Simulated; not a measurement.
An input:

Input:
```yaml
crystal:
  lattice:
    - [-1.4889008729, 1.4889008729, 1.4889008729]
    - [1.4889008729, -1.4889008729, 1.4889008729]
    - [1.4889008729, 1.4889008729, -1.4889008729]
  atoms:
    - { symbol: V, position: [0.0, 0.0, 0.0] }
kpoints:
  mp_grid: { grid: [19, 19, 19] }
  band_path:
    path:
      - [[0.0, 0.0, 0.0], [0.5, -0.5, 0.5], [0.0, 0.0, 0.5], [0.0, 0.0, 0.0], [0.25, 0.25, 0.25], [0.5, -0.5, 0.5]]  # Γ-H-N-Γ-P-H
      - [[0.25, 0.25, 0.25], [0.0, 0.0, 0.5]]  # P-N
    npoints: 18
hamiltonian:
  xc: r2scan
  dispersion: d4
  pseudopotentials: { paw: { folder: ./paw }, kind: paw }
scf:
  n_extra_bands: 8
  convergence: { dr2_threshold: 0.0000000001 }
  occupations: { method: gaussian, width: 0.1 }
checkpoint: { write: metal.run }
output:
  forces: true
  stress: true
  eigenvalues: true
  cutoff_correction: 700 eV
  dos:
    e_range: [-15.0, 12.0]
    de: 0.05
    nscf_kmesh: { grid: [29, 29, 29] }
    projected: { site_lists: { cell: [V] } }
```

**Question.** How many symmetry operations and irreducible k-points will the run report?

**Answer.** 48 operations, 220 of 6859 k-points.

**Question.** With a cutoff of 500 eV, how many plane waves at Γ?

**Answer.** 321.

It took roughly 17 core-seconds on shared server cores.

Space group Im-3m (bcc (W type)). Symmetry was held in the r²SCAN+D4 relaxation. The run is not spin-polarised. The pairwise dispersion correction was not fitted to metals.

Potentials: the earlier of the program's two PAW sets. The files were generated under PBE; for other functionals the program regenerates the frozen cores, and for LDA and PBEsol the local potential too.

The program is a plane-wave DFT code.
